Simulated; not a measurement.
Tc (hcp (Mg type)), relaxed and computed with several functionals (plane waves, PAW).

```csv
functional,a (Å),c (Å),V (Å³/atom)
PBEsol,2.724,4.358,14.00
LDA,2.710,4.332,13.77
r²SCAN+D4,2.731,4.372,14.12
r²SCAN,2.737,4.381,14.21
PBE,2.752,4.403,14.44
PBE+D3(BJ),2.730,4.368,14.10
```

All cells were relaxed under the symmetry of their starts (and spin orders); stability against distortions was not tested throughout. Rows with no word on spin ran without spin polarisation. Scalar-relativistic: spin–orbit coupling is off unless named, which matters more the heavier the elements.

Potentials: the earlier of the program's two PAW sets. The files were generated under PBE; for other functionals the program regenerates the frozen cores, and for LDA and PBEsol the local potential too.

The program is a plane-wave DFT code.
